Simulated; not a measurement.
InP:
```cif
data_In3P3
_chemical_formula_sum 'In3 P3'
_space_group_name_H-M_alt 'P6422'
_space_group_IT_number 181
_space_group_name_Hall 'P 64 2 (0 0 2)'
_cell_length_a 4.13870
_cell_length_b 4.13870
_cell_length_c 9.35244
_cell_angle_alpha 90.000
_cell_angle_beta 90.000
_cell_angle_gamma 120.000
loop_
_atom_site_label
_atom_site_type_symbol
_atom_site_symmetry_multiplicity
_atom_site_Wyckoff_symbol
_atom_site_fract_x
_atom_site_fract_y
_atom_site_fract_z
_atom_site_occupancy
In1 In 3 c 0.50000 0.00000 0.00000 1
P1 P 3 d 0.50000 0.00000 0.50000 1
```

Relaxed at zero pressure with the unnamed program at the r²SCAN level (PAW).

Q: The volume is lowered by 6 % and shape and atoms relax at that volume. What pressure results, and how do the axes share the change?

A: 5.3 GPa; a -2.3 %, b -2.3 %, c -1.6 %; the energy rises by 22 meV/atom.

Q: The gap sampled on the k-mesh is 0.41 eV before. And after?

A: 0.88 eV.

Q: Give the new structure.

A: 
Space group P6₄22 (No. 181); a = 4.045 Å, b = 4.045 Å, c = 9.201 Å, α = 90.00°, β = 90.00°, γ = 120.00°

```
atom  site  symmetry       x       y       z
----  ----  --------  ------  ------  ------
In      3c       222  0.5000  0.0000  0.0000
P       3d       222  0.5000  0.0000  0.5000
```

The phase is kept; no other phase was compared at this pressure.

Space group P6_422. The start of the workflow was typed in or built on a structure type; neither database checked (COD, Materials Project) lists it. It is not the phase usual at ambient conditions (space group No. 216). Symmetry was held in the r²SCAN relaxation; its stability against distortions is not shown here. Scalar-relativistic: spin–orbit coupling is off unless named, which matters more the heavier the elements.

Potentials: the earlier of the program's two PAW sets. The files were generated under PBE; for other functionals the program regenerates the frozen cores, and for LDA and PBEsol the local potential too.
